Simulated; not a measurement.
A generated cell, not matched to a known phase here, of Nb2AgRhO6: Fm-3m (No. 225), cF40; a = 7.882 Å, b = 7.882 Å, c = 7.882 Å, α = 90.00°, β = 90.00°, γ = 90.00°; Nb 8c (0.250, 0.250, 0.250); Ag 4a (0.000, 0.000, 0.000); Rh 4b (0.500, 0.500, 0.500); O 24d (0.000, 0.250, 0.250). Computed with PBEsol (plane waves to 420 eV, PAW, scalar-relativistic). Element references, the lowest calculated here: Nb (Im-3m), Ag (Fm-3m), Rh (Fm-3m), O (C2/m, ferromagnetic, forced by one molecule a cell; α-O2 is antiferromagnetic); gases are represented by their molecular solids.

Total energies (eV/atom, σ → 0; comparable only within this code, potentials and settings):

```
phase              E (eV/atom)
-----------------  -----------
Nb2AgRhO6 (Fm-3m)    -2621.714
Nb (Im-3m)           -4495.455
Ag (Fm-3m)           -7522.250
Rh (Fm-3m)           -6338.746
O (C2/m)              -558.291
Nb2O5 (C2/c)         -1685.894
Rh2O3 (R-3c)         -2871.211
```

Problem. What is the formation energy of this Fm-3m form of Nb2AgRhO6 from the elements?

Solution. E_f = -2621.714 − [2 × (-4495.455) + 1 × (-7522.250) + 1 × (-6338.746) + 6 × (-558.291)] / 10 = -1.55 eV/atom (-15.5 eV per formula unit).

Problem. How does this cell stand against the other phases calculated?

Solution. It lies 0.46 eV/atom above their hull: Nb2AgRhO6 → Ag + Nb2O5 + 0.33 Rh2O3 + 0.33 Rh (Nb2O5 C2/c, Rh Fm-3m, Ag Fm-3m, Rh2O3 R-3c) releases that much. A lower structure of this composition may exist.

Hull of the energies calculated here, no anion corrections, zero temperature, no zero-point energy; an uncalculated phase could lie lower. Values are rounded to 0.01 eV/atom. Not shown to be the ambient phase of their composition (a lower form may be missing, and a cell relaxed within its start's symmetry can be a saddle point): Nb2AgRhO6 (Fm-3m). Spin states reached: ferromagnetic, non-magnetic; non-magnetic ones ran without spin or lost their moments; spin orders were not searched systematically. No Hubbard U is applied.
